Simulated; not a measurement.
**Computed properties of La2TaReN6**

La$_{2}$TaReN$_{6}$:
```yaml
crystal:
  lattice:
    - [0.00000, 4.02425, 4.02425]
    - [4.02425, 0.00000, 4.02425]
    - [4.02425, 4.02425, 0.00000]
  atoms:
    - { symbol: La, position: [0.25000, 0.25000, 0.25000] }
    - { symbol: La, position: [0.75000, 0.75000, 0.75000] }
    - { symbol: Ta, position: [0.50000, 0.50000, 0.50000] }
    - { symbol: Re, position: [0.00000, 0.00000, 0.00000] }
    - { symbol: N, position: [0.75519, 0.75519, 0.24481] }
    - { symbol: N, position: [0.24481, 0.24481, 0.75519] }
    - { symbol: N, position: [0.24481, 0.75519, 0.75519] }
    - { symbol: N, position: [0.75519, 0.24481, 0.24481] }
    - { symbol: N, position: [0.75519, 0.24481, 0.75519] }
    - { symbol: N, position: [0.24481, 0.75519, 0.24481] }
```

Space group Fm-3m (No. 225); conventional cell a = 8.0485 Å, b = 8.0485 Å, c = 8.0485 Å, α = 90.00°, β = 90.00°, γ = 90.00°.

Method: DFT-PBE with PAW potentials. Structure relaxed to zero pressure with the same functional. Other levels are named where they apply.

Cell and energy:

```json
{
  "volume_per_atom": "13.03 Å³",
  "density": "9.29 g/cm³",
  "Formation energy from the elements (no fitted shifts)": "-0.92 eV/atom"
}
```

Electronic structure:

```json
{
  "electronic_character": "metallic (no gap)",
  "Density of states at the Fermi level": "0.23 states/eV per atom (mean over ±0.08 eV)",
  "Gap with spin–orbit coupling": "none (metallic)"
}
```

Magnetism:

```json
{
 "magnetic_order": "non-magnetic (starting moments vanished)"
}
```

Mechanics:

```json
{
  "Bulk modulus (Birch–Murnaghan fit)": "231 GPa",
  "Pressure derivative B′": "4.3"
}
```

The start of the workflow was typed in or built on a structure type; neither database checked (COD, Materials Project) lists it. Whether it is the stable phase at ambient conditions was not checked. The cell keeps a stress of up to 0.2 GPa. The PBE relaxation kept the symmetry of its start; its stability against distortions is not shown here. The workflow began spin-polarised and lost its moments. The references are the lowest solids computed at this level, not always the standard phases (solids in place of the gases). Spin–orbit coupling is left out wherever it is not named.

Potentials: the later of the program's two PAW sets.
